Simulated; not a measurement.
Input file for the unnamed code:

Unnamed-code input:
```yaml
crystal:
  lattice:
    - [6.2276917888, 1.5416419468, 0.0]
    - [-6.2276917888, 1.5416419468, 0.0]
    - [-1.3916876089, 0.0, 5.7101309918]
  atoms:
    - { symbol: Ga, position: [0.3415023599, 0.6584976401, 0.685809606] }
    - { symbol: Ga, position: [0.6584976401, 0.3415023599, 0.314190394] }
    - { symbol: Ga, position: [0.9101002259, 0.0898997741, 0.2052583881] }
    - { symbol: Ga, position: [0.0898997741, 0.9101002259, 0.7947416119] }
    - { symbol: O, position: [0.5039947473, 0.4960052527, 0.7433134605] }
    - { symbol: O, position: [0.4960052527, 0.5039947473, 0.2566865395] }
    - { symbol: O, position: [0.8263034361, 0.1736965639, 0.4356549326] }
    - { symbol: O, position: [0.1736965639, 0.8263034361, 0.5643450674] }
    - { symbol: O, position: [0.1635008355, 0.8364991645, 0.109164882] }
    - { symbol: O, position: [0.8364991645, 0.1635008355, 0.890835118] }
kpoints:
  mp_grid: { grid: [9, 9, 5] }
basis: { xc_grid: 2 }
hamiltonian:
  xc: pbe
  pseudopotentials: { paw: { folder: ./paw }, kind: paw }
scf:
  occupations: { method: gaussian, width: 0.01 }
relax:
  f_tol: 0.01
  max_steps: 60
  cell: { stress_tol: 0.03 }
output: { eigenvalues: true }
```

Output (shortened):

```
Relaxation: its limit of steps is 60 (relax.max_steps)
basis.fft_grid_basis auto: the FFT boxes are laid along the combinations [[1, 1, 0], [0, 1, 0], [0, 0, 1]] of the cell's own vectors, 3.083, 6.416 and 5.877 Å …
Pseudopotentials: kind: paw
Pseudopotential: Ga, paw, valence charge 13
Pseudopotential: O, paw, valence charge 6
Functional definition: PBE
Crystal: 10 atoms, lattice volume = 109.644 Å³
Basis set: ecut = 420 eV, 2141 PW (Γ), FFT grids on a1+a2, a2, a3, exchange–correlation on 48×90×80 points (8 copies of the dense FFT grid, shifted against one another)
Bands: 54, of which v1, the nominal top of the filled ones, is band 44 counted from 1 (43 counted from 0)
Symmetry: 4 space group operations
Space group: C2/m (ITA 12), of the structure as read, at distance tolerance 4.8e-5 Å
k-points: 115 of 405
Initial density: superposition of atomic densities (chi_scale 0.1, normalization cell, long waves kept (reshape's long-wave potential 0.04 eV rms))
Initial wavefunctions: pseudopotential atomic-orbital guess
Eigensolver: davidson
Functional: x = pbe(κ = 0.804, μ = 0.2195149727645171), c = pbe(β = 0.06672455060314922)
SCF iter   1: F=—  HF=-18542.585900 eV  |F-HF|=—  |Δ(HF+E_count)|=         —  Δρ=1.18e-1  dr2=7.31e0  ethr=3.10e-3  ⟨swp⟩=5.0  Hψ=20464  notcnv=0  defer=2
all-band conjugate gradients solve this SCF's bands
preconditioner: auto → Resta (q_TF=auto, 2.630 Å⁻¹)
SCF iter   2: F=—  HF=-18540.717542 eV  |F-HF|=—  |Δ(HF+E_count)|=    1.87e0  Δρ=5.29e-2  dr2=1.43e0  ethr=3.10e-3  ⟨swp⟩=2.0  Hψ=12316  notcnv=0  defer=469
SCF iter   3: F=—  HF=-18540.204904 eV  |F-HF|=—  |Δ(HF+E_count)|=   5.13e-1  Δρ=1.57e-2  dr2=2.06e-1  ethr=1.63e-3  ⟨swp⟩=3.0  Hψ=9214  notcnv=0  defer=469
SCF iter   4: F=—  HF=-18540.150099 eV  |F-HF|=—  |Δ(HF+E_count)|=   5.48e-2  Δρ=4.61e-3  dr2=1.65e-2  ethr=2.34e-4  ⟨swp⟩=2.0  Hψ=10792  notcnv=0  defer=469
SCF iter   5: F=—  HF=-18540.168143 eV  |F-HF|=—  |Δ(HF+E_count)|=   1.80e-2  Δρ=1.48e-3  dr2=2.42e-3  ethr=1.87e-5  ⟨swp⟩=2.1  Hψ=11108  notcnv=0  defer=469
SCF iter   6: F=—  HF=-18540.168393 eV  |F-HF|=—  |Δ(HF+E_count)|=   2.50e-4  Δρ=3.75e-4  dr2=1.31e-4  ethr=2.75e-6  ⟨swp⟩=2.0  Hψ=10913  notcnv=0  defer=469
SCF iter   7: F=—  HF=-18540.168591 eV  |F-HF|=—  |Δ(HF+E_count)|=   1.98e-4  Δρ=1.59e-4  dr2=2.15e-5  ethr=1.49e-7  ⟨swp⟩=2.0  Hψ=11078  notcnv=0  defer=469
SCF iter   8: F=—  HF=-18540.168739 eV  |F-HF|=—  |Δ(HF+E_count)|=   1.49e-4  Δρ=7.65e-5  dr2=4.93e-6  ethr=2.44e-8  ⟨swp⟩=2.0  Hψ=11100  notcnv=0  defer=469
SCF iter  10: F=-18540.168739 eV  HF=-18540.168739 eV  |F-HF|=3.27e-8  |Δ(HF+E_count)|=   5.98e-7  Δρ=7.38e-6  dr2=4.20e-8  ethr=1.14e-10  ⟨swp⟩=10.4  Hψ=29011  notcnv=0
SCF 1 converged in 10 iterations: F = -18540.168739 eV  dr2 = 4.20e-8
relax step   1: F+E_penalty+E_count = -18540.16873939 eV  Δ(F+E_penalty+E_count) = +0.000e0 eV  max|allowed force component| = 1.353e-3 eV/Å  Δτ_max = 0.0000 Å  P = +0.010 GPa  Ω = 109.644 Å³  (10 SCF iters, dr2 threshold 1.00e-7 eV, accepted)
Crystal: 10 atoms, lattice volume = 109.644 Å³
Initial density: handed on by an earlier stage of this run
Initial wavefunctions: pseudopotential atomic-orbital guess (no wavefunctions were taken with the density)
iter 1 solved again at ethr=3.88e-8 eV; its pass at ethr=3.10e-3 eV (dr2=3.41e-5 eV) is discarded
SCF iter   1: F=—  HF=-18540.168611 eV  |F-HF|=—  |Δ(HF+E_count)|=         —  Δρ=7.39e-6  dr2=4.11e-8  ethr=3.88e-8  ⟨swp⟩=3.1  Hψ=40164  notcnv=0
preconditioner: auto → Resta (q_TF=auto, 2.630 Å⁻¹)
SCF iter   2: F=—  HF=-18540.168739 eV  |F-HF|=—  |Δ(HF+E_count)|=   1.29e-4  Δρ=4.38e-6  dr2=1.61e-8  ethr=4.67e-11  ⟨swp⟩=2.0  Hψ=11272  notcnv=0
SCF iter   3: F=—  HF=-18540.168739 eV  |F-HF|=—  |Δ(HF+E_count)|=   2.17e-8  Δρ=2.29e-6  dr2=5.31e-9  ethr=1.83e-11  ⟨swp⟩=2.1  Hψ=9858  notcnv=0
SCF iter   4: F=—  HF=-18540.168739 eV  |F-HF|=—  |Δ(HF+E_count)|=   1.89e-9  Δρ=7.06e-7  dr2=3.27e-10  ethr=6.04e-12  ⟨swp⟩=2.0  Hψ=9711  notcnv=0
SCF iter   5: F=—  HF=-18540.168739 eV  |F-HF|=—  |Δ(HF+E_count)|=  3.24e-10  Δρ=2.93e-7  dr2=5.86e-11  ethr=1.00e-12  ⟨swp⟩=2.4  Hψ=8385  notcnv=0
SCF iter   6: F=-18540.168739 eV  HF=-18540.168739 eV  |F-HF|=2.18e-11  |Δ(HF+E_count)|=  9.09e-11  Δρ=2.00e-7  dr2=3.25e-11  ethr=1.00e-12  ⟨swp⟩=4.0  Hψ=21419  notcnv=0
SCF 2 converged in 6 iterations: F = -18540.168739 eV  dr2 = 3.25e-11
relax step   2: F+E_penalty+E_count = -18540.16873941 eV  Δ(F+E_penalty+E_count) = -1.620e-8 eV  max|allowed force component| = 1.361e-3 eV/Å  Δτ_max = 0.0000 Å  P = +0.010 GPa  Ω = 109.644 Å³  stress off target by 1.84e-2 GPa  SCF on the basis re-selected at this cell (its energy is not comparable with the rows above)  (6 SCF iters)
basis re-selected at this cell: Δ(F+E_penalty+E_count) = -1.620e-8 eV, ΔP = +0.000 GPa vs the last step
the relaxation is at rest under the 4 symmetry operations that the run kept from its start: a minimum is not shown …
SCF converged after 6 iterations
Free energy (F): -18540.168739 eV
Harris-Foulkes:  -18540.168739 eV  (|F-HF|=2.18e-11)
Internal energy: -18540.168739 eV  (E = F + TS)
E sigma→0 (E₀):  -18540.168739 eV
Fermi energy:    8.529632 eV
--- Per-component energies (eV) ---
  E_band       = -149.083590
  E_kinetic    = 1457.916214
  E_local      = -7159.304741  (includes V_loc(G=0)·N_el)
  E_nonlocal   = -33.006094
  E_hartree    = 4152.151677
  E_xc         = -675.416017
  E_vxc        = -763.882733  (∫ρ·V_xc dr)
  E_paw        = -8981.255542  (= ΣΔE_a)
  E_vpaw       = -1955.113294  (= ΣTr[D̂ρ^β])
  E_aug_tail   = 0.003832  (compensation charges beyond the density's cutoff)
  E_ewald      = -7301.258068
  E_smearing   =  0.000000  (= −TS)
  E_closure    =  0.000000  (closes the sum)
  Σ components = -18540.168739   (vs F -18540.168739, Δ=0.00e0)
  [band-id]    e_kinetic+e_local+e_nonlocal+2·e_hartree+e_vxc+e_vpaw+e_augmentation_tail = -149.083463   (vs E_band -149.083590, Δ=1.27e-4)
--- Forces (eV/Å), atoms counted from 1 ---
  atom   1  Ga     0.00013027     0.00000000     0.00045572
  atom   2  Ga    -0.00013027     0.00000000    -0.00045572
  atom   3  Ga    -0.00131537     0.00000000    -0.00023934
  atom   4  Ga     0.00131537     0.00000000     0.00023934
  atom   5  O      0.00011742     0.00000000     0.00002505
  atom   6  O     -0.00011742     0.00000000    -0.00002505
  atom   7  O      0.00136143     0.00000000    -0.00001123
  atom   8  O     -0.00136143     0.00000000     0.00001123
  atom   9  O     -0.00095447     0.00000000    -0.00114583
  atom  10  O      0.00095447     0.00000000     0.00114583
  max |Σ_I F_I| component: 2.17e-19 eV/Å
--- Stress (GPa, compression-positive) ---
        0.016967       0.000000       0.004814
        0.000000       0.011379       0.000000
        0.004814       0.000000       0.001810
  P = ⅓ Tr σ = 0.0101 GPa (0.101 kbar)
  The stress holds the Pulay correction. Without it, at fixed plane waves, as pw.x and ABINIT print it: P = -0.4279 GPa
  The stress includes an estimate of the error left by incomplete SCF convergence (largest component  0.0000 GPa; it does not cover the PAW one-centre terms).
--- Band table (eV; the first three rows and the last of 115) ---
  k-point 0: bands = ["-11.0827", "-10.0349", "-10.0038", "-9.9021", "-9.4546", "-9.4529", "-5.4524", "-5.4236", "-5.4190", "-5.3619", "-5.2716", "-5.2712", "-5.2561", "-5.2551", "-5.1964", "-5.0902", "-5.0782", "-5.0748", "-5.0571", "-5.0423", "-5.0359", "-4.9980", "-4.9875", "-4.8711", "-4.7438", "-4.6734", "0.7125", "1.7482", "2.8307", "3.5274", "4.1461", "4.9424", "5.0757", "5.3891", "5.6077", "5.6634", "5.9319", "5.9794", "6.5502", "6.8280", "6.8681", "7.0583", "7.2391", "7.5028", "9.5408", "12.9056", "13.8214", "13.9955", "15.0861", "15.9408", "16.5277", "16.7473", "18.5173", "19.5647"]
  k-point 1: bands = ["-11.0162", "-10.1543", "-10.0172", "-9.8410", "-9.5054", "-9.4193", "-5.4426", "-5.4249", "-5.4199", "-5.3607", "-5.3226", "-5.2711", "-5.2621", "-5.2430", "-5.1941", "-5.0926", "-5.0900", "-5.0858", "-5.0749", "-5.0472", "-5.0346", "-4.9862", "-4.9841", "-4.8457", "-4.8139", "-4.5546", "0.8794", "1.9424", "2.6463", "3.5467", "4.2227", "4.9499", "5.2155", "5.2809", "5.5535", "5.5740", "5.8089", "5.9430", "6.3829", "6.7992", "6.8785", "6.9073", "7.1588", "7.2709", "10.2132", "13.0626", "13.6211", "14.1175", "14.9118", "15.9663", "16.4159", "16.9659", "18.8383", "19.5264"]
  k-point 2: bands = ["-10.8611", "-10.3700", "-10.0285", "-9.7673", "-9.5382", "-9.4242", "-5.4263", "-5.4220", "-5.4205", "-5.3830", "-5.3515", "-5.3188", "-5.2453", "-5.2188", "-5.1963", "-5.1108", "-5.1081", "-5.0995", "-5.0788", "-5.0571", "-5.0330", "-4.9847", "-4.9559", "-4.8707", "-4.8111", "-4.4466", "1.3375", "1.9850", "2.5795", "3.4479", "4.3627", "4.8881", "5.0422", "5.3602", "5.5048", "5.5903", "5.6760", "5.9892", "6.0935", "6.2486", "6.8928", "6.9599", "6.9817", "7.2350", "11.3897", "12.5349", "13.7456", "14.3040", "14.9838", "15.3260", "16.9999", "17.1388", "18.9235", "18.9588"]
  k-point 114: bands = ["-10.7993", "-10.4626", "-10.0656", "-9.7089", "-9.5622", "-9.3917", "-5.4510", "-5.4306", "-5.4227", "-5.3772", "-5.3238", "-5.2956", "-5.2643", "-5.2393", "-5.2385", "-5.1849", "-5.1002", "-5.0897", "-5.0873", "-5.0851", "-5.0302", "-4.9995", "-4.9838", "-4.9197", "-4.6741", "-4.2315", "1.0750", "1.6562", "2.8726", "3.5984", "4.2919", "4.6097", "4.6294", "5.3241", "5.5431", "5.6120", "5.7464", "6.3015", "6.4551", "6.6777", "6.8228", "6.8701", "7.0775", "7.4314", "11.5086", "12.5038", "13.3906", "13.5196", "14.5681", "16.0146", "16.4105", "16.8603", "18.5130", "19.5268"]
  band table: 54 of 54 bands, residual norms ≤ 1.0e-3 eV
--- Relaxed structure (1 steps of the walk, 1 accepted, 1 SCFs on fresh bases) ---
  F+E_penalty+E_count = -18540.16873941 eV   max|allowed force component| = 1.361e-3 eV/Å   (the final SCF, on the basis selected at the relaxed cell)
to start a new deck from the relaxed geometry:
  cell:  # Å, volume = 109.6445 Å³
    - [6.2276917888, 1.5416419468, 0.0]
    - [-6.2276917888, 1.5416419468, 0.0]
    - [-1.3916876089, 0.0, 5.7101309918]
  atoms:
    - { symbol: Ga, position: [0.3415023599, 0.6584976401, 0.685809606] }
    - { symbol: Ga, position: [0.6584976401000001, 0.34150235989999994, 0.31419039400000004] }
    - { symbol: Ga, position: [0.9101002259000001, 0.08989977409999997, 0.2052583881] }
    - { symbol: Ga, position: [0.08989977410000001, 0.9101002259, 0.7947416119000001] }
    - { symbol: O, position: [0.5039947473, 0.4960052527, 0.7433134605000001] }
    - { symbol: O, position: [0.4960052527, 0.5039947473, 0.2566865395] }
    - { symbol: O, position: [0.8263034361000001, 0.17369656389999988, 0.43565493260000004] }
    - { symbol: O, position: [0.1736965638999999, 0.8263034361000001, 0.5643450674] }
    - { symbol: O, position: [0.16350083549999994, 0.8364991644999998, 0.10916488200000002] }
    - { symbol: O, position: [0.8364991644999998, 0.1635008354999999, 0.890835118] }
```

Cost: roughly 3.0 core-minutes on shared cores.

Symmetry was held in the PBE relaxation. Spin–orbit coupling is left out wherever it is not named.

Potentials: the earlier of the program's two PAW sets.

The unnamed code is a plane-wave DFT program.
